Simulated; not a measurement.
Starting cell, hypothetical TaAs (CsCl type):

```
CELL_PARAMETERS angstrom
      6.42904     0.00000     0.00000
      0.00000     3.21452     0.00000
      0.00000     0.00000     3.21452
ATOMIC_POSITIONS crystal
  Ta 0.00000 0.00000 0.00000
  Ta 0.50000 0.00000 0.00000
  As 0.25000 0.50000 0.50000
  As 0.75000 0.50000 0.50000
```

The atoms are displaced by Q × the pattern below (from a DFPT mode at X = (0.5, 0.0, 0.0), largest move 1; Q in Å), at fixed cell. (q is in reciprocal vectors of the primitive cell; the cell shown is doubled to hold the pattern.)

| atom | x | y | z |
|---|---|---|---|
| As3 | 1.000 | 0.000 | 0.000 |
| As4 | -1.000 | 0.000 | 0.000 |

Atoms not listed stay in place.

The numbers are results of PBE (plane waves to 420 eV, PAW, scalar-relativistic), not measurements. k mesh 7×14×14 (Γ-centred), Fermi-Dirac smearing 0.05 eV. E stands for the smeared free energy. With partly filled bands, energies and forces of such displacements shift with the k mesh and the smearing. Spin-orbit coupling is left out, though Ta is heavy. TaAs is run without spin polarisation. TaAs was placed on the CsCl prototype; in this space group it isn't among the measured cells at hand, so it is a hypothetical phase, unless it forms under other conditions. TaAs was relaxed with its symmetry unable to fall. The zero of ΔE is the undisplaced structure.

| Q (Å) | ΔE (eV/cell) |
|---|---|
| -0.100 | 0.117 |
| -0.067 | 0.052 |
| -0.033 | 0.013 |
| 0.000 | 0.000 |
| 0.033 | 0.013 |
| 0.067 | 0.052 |
| 0.100 | 0.117 |

**Question.** Which DFPT wavenumber at X = (0.5, 0.0, 0.0) belongs to this mode?
A) 91 cm⁻¹
B) 205 cm⁻¹
C) 139 cm⁻¹

**Answer.** B, 205 cm⁻¹. The curvature of the scan gives 205 cm⁻¹

(For displaced atoms, the force is minus the slope of the energy, and its curvature is a force constant, which sets phonon frequencies.)
